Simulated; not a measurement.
Total density of states per atom from the unnamed program at the r²SCAN+D4 level (PAW), in 0.25 eV bins, energy from the Fermi level:

```
E (eV)  states/eV/atom
------  --------------
-7.85             0.93
-7.60             1.00
-7.35             0.46
-7.10             1.24
-6.85             1.08
-6.60             1.14
-6.35             0.77
-6.10             0.38
-5.85             0.33
-5.60             1.09
-5.35             0.51
-5.10             0.00
-4.85             0.00
-4.60             0.00
-4.35             0.00
-4.10             0.00
-3.85             0.62
-3.60             0.46
-3.35             0.23
-3.10             0.41
-2.85             0.79
-2.60             0.40
-2.35             0.26
-2.10             0.02
-1.85             0.01
-1.60             0.07
-1.35             0.10
-1.10             0.09
-0.85             0.10
-0.60             0.11
-0.35             0.14
-0.10             0.21
0.15              0.31
0.40              0.65
0.65              0.76
0.90              0.62
1.15              0.59
1.40              0.61
1.65              0.65
1.90              1.42
2.15              0.90
2.40              0.48
2.65              0.74
2.90              0.70
3.15              0.88
3.40              0.62
3.65              0.56
3.90              0.56
4.15              0.49
4.40              0.49
4.65              0.28
```

Which of these materials gives this?
(A) Ta2F2N, M2XT2 MXene (hcp sites)-type layer
(B) W2NO2, M2XT2 MXene (hcp sites)-type layer
(C) Ti2NOS, Janus MXene-type layer
(D) W2Cl2N, M2XT2 MXene (hcp sites)-type layer

B, W2NO2, M2XT2 MXene (hcp sites)-type layer

Space group P-3m1 (M2XT2 MXene (hcp sites)-type). The layer was typed in or built on a layer type; whether it exists free-standing was not checked. The r²SCAN+D4 relaxation kept the symmetry of its start; its stability against distortions is not shown here. The workflow began spin-polarised and lost its moments. No Hubbard U is applied. Spin–orbit coupling is left out wherever it is not named.

Potentials: the later of the program's two PAW sets.
